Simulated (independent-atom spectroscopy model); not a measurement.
X-ray reflectivity of GaAs / PbS / SiC

Calculated: specular X-ray reflectivity by Parratt recursion with Névot-Croce roughness and Henke factors; no beam divergence or background; θ is the grazing angle of incidence, not 2θ. Photon energy 17479.3 eV; layers from the top.

```tsv
layer	density (g/cm³)	thickness (nm)	roughness of its top (nm)
GaAs	4.59	2.3	0.25
PbS	7.43	8.25	0.77
SiC	3.21	substrate	0.13
```

(θ (°), log₁₀ R): (0.090, -0.05), (0.130, -0.18), (0.170, -0.50), (0.210, -1.15), (0.250, -2.39), (0.290, -2.50), (0.330, -2.33), (0.370, -2.69), (0.410, -3.83), (0.450, -3.74), (0.490, -3.23), (0.530, -3.35), (0.570, -4.03), (0.610, -4.79), (0.650, -3.81), (0.690, -3.67), (0.730, -3.93), (0.770, -4.77), (0.810, -4.81), (0.850, -4.20), (0.890, -4.15), (0.930, -4.48), (0.970, -5.62), (1.010, -5.09), (1.050, -4.60), (1.090, -4.61), (1.130, -5.06), (1.170, -7.08), (1.210, -5.29), (1.250, -4.94), (1.290, -5.04), (1.330, -5.63), (1.370, -6.96), (1.410, -5.49), (1.450, -5.26), (1.490, -5.44), (1.530, -6.20), (1.570, -6.61), (1.610, -5.71), (1.650, -5.57), (1.690, -5.83), (1.730, -6.79), (1.770, -6.55), (1.810, -5.94), (1.850, -5.88), (1.890, -6.22), (1.930, -7.25), (1.970, -6.60), (2.010, -6.18), (2.050, -6.19), (2.090, -6.60), (2.130, -7.39), (2.170, -6.71), (2.210, -6.42), (2.250, -6.51), (2.290, -6.96), (2.330, -7.39), (2.370, -6.86), (2.410, -6.67), (2.450, -6.81)

The reflectivity stays below one half from 0.17° on. Away from its ends the grid shows 12 minima deeper than 0.02 in log₁₀ R, and log₁₀ R is -6.8 at 2.45°.
